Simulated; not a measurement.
NiH:
```xyz
2
Lattice="0.0000 1.8614 1.8614 1.8614 0.0000 1.8614 1.8614 1.8614 0.0000" Properties=species:S:1:pos:R:3 pbc="T T T"
Ni     0.0000     0.0000     0.0000
H      1.8614     1.8614     1.8614
```

Relaxed with PBE.

Question: Decompose the optical modes at the zone centre into irreducible representations, and say which are infrared and Raman allowed.

Answer: Point group m-3m: Γ_opt = T1u. Infrared: T1u. Raman: none.

Question: Assign frequencies (DFPT, plane-wave PAW PBE).

Answer: T1u 510 cm⁻¹.

Space group Fm-3m (rock salt). The workflow started from a Materials Project entry (that database holds measured and hypothetical structures alike); the Crystallography Open Database copy checked does not list it. Its standing as an ambient phase is unchecked. The PBE relaxation kept the symmetry of its start; of distortions, only those at the zone centre were tested. The run is not spin-polarised. As this level gives no gap, phonon frequencies hold no LO–TO term and depend on the k-mesh and smearing (Fermi–Dirac, 0.1 eV here).

Potentials: the later of the program's two PAW sets.
